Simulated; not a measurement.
NiSb (NiAs type) was relaxed and computed twice (plane waves, PAW), once with PBE and once with r²SCAN.

```csv
,run 1,run 2
cell,"a = b = 3.974 Å, c = 5.160 Å, α = β = 90.00°, γ = 120.00°","a = 3.930 Å, b = 3.930 Å, c = 5.124 Å, α = 90.00°, β = 90.00°, γ = 120.00°"
ΔH_f (eV/atom),-0.26,-0.26
```

Task: Which run used which functional?

Result: Run 1 is PBE, run 2 is r²SCAN.

All cells were relaxed under the symmetry of their starts (and spin orders); stability against distortions was not tested throughout. Rows with no word on spin ran without spin polarisation. Scalar-relativistic: spin–orbit coupling is off unless named, which matters more the heavier the elements.

Potentials: the later of the program's two PAW sets.

The program is a plane-wave DFT code.

Formation energies count from the lowest solids of the elements computed at the same level, not from gases.
